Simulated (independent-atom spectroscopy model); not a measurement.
# Microprobe k-ratios of BaNaH₃Pd

Material: BaNaH₃Pd, density 4.667 g/cm³ (from a cell in the Crystallography Open Database). Simulated microprobe data: single-scattering Monte Carlo (8000 tracks, Dirac elastic cross sections, Joy-Luo stopping), k-ratios against notional pure-element standards, absorption on the way out, no fluorescence or Coster-Kronig feeding. H to Be give no line.

Beam 20 keV at normal incidence, take-off angle 40°.

| line | mass share (%) | k-ratio | k / mass fraction | escaping fraction | mean depth (nm) |
| --- | --- | --- | --- | --- | --- |
| Ba Lα | 50.9 | 0.432 | 0.85 | 0.82 | 540 |
| Na Kα | 8.5 | 0.0238 | 0.28 | 0.17 | 640 |
| Pd Lα | 39.4 | 0.356 | 0.90 | 0.74 | 580 |

Run: 1.0 s of CPU time on 1 thread of Intel(R) Xeon(R) Processor @ 2.60GHz (shared host), peak memory 0.87 GiB. The time includes the standards where they had not yet been cached.
